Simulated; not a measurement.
CsGeI3 in space group R3m (No. 160; Cs on 3a, Ge on 3a, I on 9b) at seven volumes, the unnamed program at the PBE level (PAW), shape and atoms relaxed at each. One row is withheld.

| V (Å³/atom) | P (GPa) |
|---|---|
| 41.273 | 1.06 |
| 42.633 | 0.61 |
| 43.994 | 0.27 |
| 45.355 | 0.00 |
| 46.715 | -0.21 |
| 48.076 | -0.26 |
| 49.437 | ? |

Question: Fit the shown pressures and predict the withheld one.

Answer: P = (3/2)B₀(x^(7/2) − x^(5/2))[1 + (3/4)(B′ − 4)(x − 1)] with x = (V₀/V)^(2/3). Least squares on the six rows gives V₀ = 45.376 Å³/atom, B₀ = 6.9 GPa, B′ = 11.10. At V = 49.437, x = 0.9445 and P = -0.35 GPa. The run itself gave -0.36 GPa.

The first step of the workflow began from a Materials Project structure, measured or hypothetical; the Crystallography Open Database files this formula in space group No. 160, but the cells were not matched. Whether it is the stable phase at ambient conditions was not checked. The PBE relaxation kept the symmetry of its start; its stability against distortions is not shown here. Spin–orbit coupling is left out wherever it is not named.

Potentials: the later of the program's two PAW sets.
